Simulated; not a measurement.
TiSi₂ in space group Fddd (No. 70; Ti on 8b, Si on 16f) at seven volumes, LDA (plane waves, PAW), shape and atoms relaxed at each. One row is withheld.

```csv
V (Å³/atom),P (GPa)
12.283,?
12.688,11.13
13.093,5.12
13.498,0.00
13.903,-4.37
14.308,-8.08
14.713,-11.23
```

Q: Fit the shown pressures and predict the withheld one.

A: P = (3/2)B₀(x^(7/2) − x^(5/2))[1 + (3/4)(B′ − 4)(x − 1)] with x = (V₀/V)^(2/3). Least squares on the six rows gives V₀ = 13.498 Å³/atom, B₀ = 157 GPa, B′ = 4.37. At V = 12.283, x = 1.0649 and P = 18.21 GPa. The run itself gave 18.18 GPa.

Symmetry was held in the LDA relaxation. No spin polarisation was allowed.

Potentials: the earlier of the program's two PAW sets. The files were generated under PBE; for other functionals the program regenerates the frozen cores, and for LDA and PBEsol the local potential too.
